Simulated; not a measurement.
TiPt3 (Cu3Au type, Pm-3m), a = b = c = 3.9480 Å, α = β = γ = 90.00°.

Relaxed with PBE.

Decompose the optical modes at the zone centre into irreducible representations, and say which are infrared and Raman allowed.

Point group m-3m: Γ_opt = 2T1u + T2u. Infrared: T1u. Raman: none.

Assign frequencies (DFPT, DFT-PBE with PAW potentials).

T2u 100, T1u 152, T1u 168 cm⁻¹.

The cell was relaxed with PBE under the symmetry of its start; of distortions, only those at the zone centre were tested. The run is not spin-polarised. As this level gives no gap, phonon frequencies hold no LO–TO term and depend on the k-mesh and smearing (Fermi–Dirac, 0.1 eV here). Scalar-relativistic: spin–orbit coupling is off unless named, which matters more the heavier the elements.

Potentials: the later of the program's two PAW sets.
